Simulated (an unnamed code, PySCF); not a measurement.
## What different calculations give for FRb (SMILES [F][Rb])

```
quantity                             value                                                                                                        level  conditions
--------------------------  --------------  -----------------------------------------------------------------------------------------------------------  ----------
dipole moment                       9.58 D                                                                                         HF/def2-TZVPD, PySCF         [1]
dipole moment                       8.93 D                                                                                        PBE/def2-TZVPD, PySCF         [1]
dipole moment                       8.93 D                                                                                        PBE/def2-TZVPD, PySCF         [2]
dipole moment                       9.38 D                                                                                      ωB97X/def2-TZVPD, PySCF         [1]
dipole moment                       9.39 D                                                                                      ωB97X/def2-TZVPD, PySCF         [2]
highest occupied level           -10.97 eV                                                                                         HF/def2-TZVPD, PySCF         [1]
highest occupied level            -4.47 eV                                                                                        PBE/def2-TZVPD, PySCF         [2]
highest occupied level            -4.47 eV                                                                                        PBE/def2-TZVPD, PySCF         [1]
highest occupied level            -8.70 eV                                                                                      ωB97X/def2-TZVPD, PySCF         [2]
highest occupied level            -8.70 eV                                                                                      ωB97X/def2-TZVPD, PySCF         [1]
mean static polarisability      16.5 bohr³                                                                                         HF/def2-TZVPD, PySCF         [1]
mean static polarisability      27.9 bohr³                                                                                        PBE/def2-TZVPD, PySCF         [2]
mean static polarisability      27.9 bohr³                                                                                        PBE/def2-TZVPD, PySCF         [1]
mean static polarisability      20.3 bohr³                                                                                      ωB97X/def2-TZVPD, PySCF         [1]
mean static polarisability      20.3 bohr³                                                                                      ωB97X/def2-TZVPD, PySCF         [2]
orbital gap                       10.81 eV                                                                                         HF/def2-TZVPD, PySCF         [1]
orbital gap                        2.86 eV                                                                                        PBE/def2-TZVPD, PySCF         [2]
orbital gap                        2.86 eV                                                                                        PBE/def2-TZVPD, PySCF         [1]
orbital gap                        8.77 eV                                                                                      ωB97X/def2-TZVPD, PySCF         [2]
orbital gap                        8.78 eV                                                                                      ωB97X/def2-TZVPD, PySCF         [1]
atomisation energy          116.3 kcal/mol  CCSD(T)/CBS(def2-TZVPP,def2-QZVPP) + [CCSDT(Q) - CCSD(T)]/def2-QZVPP + [CCSDTQ - CCSDT(Q)]/def2-SVP, unnamed        [3]
```

[1] gas phase, geometry B3LYP-D3(BJ)/def2-TZVPD. [2] gas phase, geometry PBE-D3(BJ)/def2-TZVPD. [3] electronic, to ground-state atoms. No spin-orbit coupling. Frozen core, which here includes Rb's 4s and 4p electrons, so their correlation is missing.

Read each number with its level of theory.

The unnamed code is a program for electronic structure.
